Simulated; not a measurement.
MgS:
```
MgS
1.0
    0.00000     2.61485     2.61485
    2.61485     0.00000     2.61485
    2.61485     2.61485     0.00000
S Mg
1 1
Direct
  0.00000   0.00000   0.00000
  0.50000   0.50000   0.50000
```

Relaxed with PBE.

Task: Give charges and volumes of the independent atoms from Bader basins, DFT-PBE with PAW potentials.

Result: 

```tsv
atom	Bader charge (e)	Bader volume (Å³)
S1	-1.67	29.8
Mg2	+1.67	5.9
```

Space group Fm-3m (rock salt). The cell was relaxed with PBE under the symmetry of its start; phonons on a q-mesh show no instability.

Potentials: the later of the program's two PAW sets.
